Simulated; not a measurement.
Data:

Ga2O3:
```xyz
10
Lattice="5.0342 2.8739 0.0000 -5.0342 2.8739 0.0000 -3.1795 0.0000 5.0311" Properties=species:S:1:pos:R:3 pbc="T T T"
Ga    -0.7852     0.5173     2.5863
Ga     0.8046     5.2306     0.0708
Ga     0.8543     3.2348     2.5392
Ga     2.4441     2.5130     0.0236
O     -6.1497     3.6342     4.4486
O     -4.5599     2.1136     1.9331
O      0.9993     2.9094     4.3835
O      2.5891     2.8384     1.8680
O     -1.8285     3.7193     4.2802
O     -0.2387     2.0285     1.7647
```

This is the PBE-relaxed structure. Cartesian axes are those of the cell as given.

Problem. All from PBE in a plane-wave PAW code, unless another level is named. Predict the formation energy from the elements (no fitted shifts).

Solution. -1.73 eV/atom.

Problem. What about the band gap?

Solution. 2.05 eV (direct).

Problem. Predict the electron effective mass.

Solution. 0.29, 0.32, 0.36 mₑ (principal values).

Problem. Next, the hole effective mass?

Solution. 1.9 along x, 1.3 along z (mₑ).

Problem. And the valence-band maximum?

Solution. at Γ.

Space group Cc. The start of the workflow was typed in or built on a structure type; neither database checked (COD, Materials Project) lists it. It is not the phase usual at ambient conditions (space group No. 12, 167). The PBE relaxation kept the symmetry of its start; whether a distortion lowers the energy is not shown. The volume moved by 16 % from the start of the relaxation. The references are the lowest solids computed at this level, not always the standard phases (solids in place of the gases). Spin–orbit coupling is left out wherever it is not named.

Potentials: the earlier of the program's two PAW sets.
